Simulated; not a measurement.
**Cs2ZnSe4: balancing the decomposition**

Theory: DFT PBE, scalar-relativistic, plane waves, PAW. Settings: cutoff 420 eV, Γ-centred meshes spaced at most about 0.3 Å⁻¹, and about 0.25 Å⁻¹ or finer for metals (2π included), Gaussian smearing. No spin polarisation.

Formation energies are uncorrected and refer to the elements' standard structures at the same level.

These are static total energies at zero pressure. A magnetic state wasn't ruled out in cells without spin, among them Cs2ZnSe4 I4/mmm. The reference form of Se is held partly by dispersion forces, which this level lacks.

A trial structure of Cs2ZnSe4 (reached from: perovskite family, Ruddlesden-Popper layers, n = 1; relaxed: space group I4/mmm (No. 139), a = 5.325 Å, c = 17.577 Å) has a formation energy of -0.347 eV/atom. At its composition the lowest mixture among the elements and 6 reference phases computed alike (others may be missing) consists of these:

| phase | source | ΔE_f (eV/atom) |
| --- | --- | --- |
| Cs2Se3 (Cmc2_1) | Materials Project | -0.843 |
| ZnSe (F-43m) | Materials Project | -0.713 |

Task: Write the balanced decomposition and find its energy per atom, per formula unit and per mole of formula units.

Result: Balancing Cs, Zn and Se gives Cs2ZnSe4 → Cs2Se3 + ZnSe. The left side holds 7 atoms, and the products take 5/7 (Cs2Se3) and 2/7 (ZnSe) of them. The mixture therefore lies at 5/7 × (-0.843) + 2/7 × (-0.713) = -0.806 eV/atom. The reaction energy is -0.806 − (-0.347) = -0.459 eV/atom. Times 7 atoms that is -3.213 eV per Cs2ZnSe4, and times 96.485 it is -310 kJ per mole of Cs2ZnSe4. Decomposition is downhill, so the trial structure is unstable against this mixture.
